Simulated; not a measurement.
MnO:
```xyz
8
Lattice="3.1569 0.0000 0.0000 0.0000 4.3976 0.0000 0.0000 0.0000 6.1998" Properties=species:S:1:pos:R:3 pbc="T T T"
Mn     0.0000     2.1988     3.9367
Mn     1.5784     0.0000     2.2632
Mn     0.0000     2.1988     0.8367
Mn     1.5784     0.0000     5.3631
O      1.5784     2.1988     5.4636
O      0.0000     0.0000     0.7362
O      0.0000     0.0000     3.8362
O      1.5784     2.1988     2.3637
```
The run started spin-polarised and ended antiferromagnetic, with the first two Mn atoms opposite in spin to the other two.

Relaxed with r²SCAN. Independent-particle spectrum: no excitons, no local fields, no scissors shift; 0.1 eV broadening; ε₁ of the summed bands alone.

Task: Tabulate the dielectric function from r²SCAN (plane waves, PAW).

Result: 

```csv
E (eV),ε₁ xx,ε₂ xx,ε₁ yy,ε₂ yy,ε₁ zz,ε₂ zz
0.0,5.23,0.00,4.95,0.00,5.20,0.00
0.5,5.27,0.00,4.98,0.00,5.24,0.00
1.0,5.38,0.00,5.08,0.00,5.34,0.00
1.5,5.61,0.00,5.28,0.00,5.54,0.00
2.0,6.03,0.00,5.64,0.00,5.89,0.00
2.5,7.01,0.17,6.44,0.02,6.62,0.19
3.0,7.24,2.62,7.91,2.59,7.44,0.92
3.5,6.20,1.98,4.64,2.71,7.78,2.05
4.0,8.15,1.83,5.30,2.97,8.18,2.18
4.5,8.24,5.32,5.74,2.79,8.57,5.86
5.0,4.42,14.55,5.88,4.92,6.34,16.07
5.5,-1.23,4.20,2.54,4.89,-2.65,4.20
6.0,1.30,2.61,3.07,2.74,1.22,2.33
6.5,2.60,2.87,3.44,3.70,2.85,3.21
7.0,1.99,2.85,3.73,3.40,1.64,3.37
7.5,2.53,3.26,3.69,4.50,1.90,2.88
8.0,1.90,3.36,2.04,5.59,2.16,3.29
8.5,2.03,3.38,1.16,4.72,1.74,3.91
9.0,0.88,3.52,0.66,4.31,0.59,3.46
9.5,1.71,3.26,-0.28,3.38,0.91,3.04
10.0,0.03,3.80,0.02,2.49,0.52,2.97
10.5,0.63,2.06,0.51,2.24,0.90,2.38
11.0,0.81,2.04,0.91,1.71,0.78,2.04
11.5,1.19,2.21,1.18,1.95,1.30,2.31
12.0,0.95,2.74,1.29,2.54,0.59,2.59
```

Task: From ε at 2.6 eV (xx: 7.37 + 0.30i), find n, k, the normal reflectivity and the absorption coefficient.

Result: n = 2.72, k = 0.055, R = 21 %, α = 2kE/ħc = 14000 cm⁻¹.

With all bands, ε∞ without local fields is 5.53 (xx), 5.24 (yy), 5.49 (zz).

Space group Pmmn. The workflow started from a Materials Project entry (that database holds measured and hypothetical structures alike); the Crystallography Open Database copy checked does not list it. The cell is a slightly distorted form of the rock-salt phase usual at ambient conditions (space group No. 225), and its spin order is not the type-II order that MnO takes at low temperature. The r²SCAN relaxation kept the symmetry of its start, as lowered by the spin order; whether a distortion lowers the energy is not shown. The final state is antiferromagnetic, chosen from 5 collinear starts compared on coarse meshes, all at the geometry of this order (ties went to the first, and starts can fall back to one state), not a proven ground state. Other orbital occupations within this spin state were not tried. No Hubbard U is applied.

Potentials: the later of the program's two PAW sets.
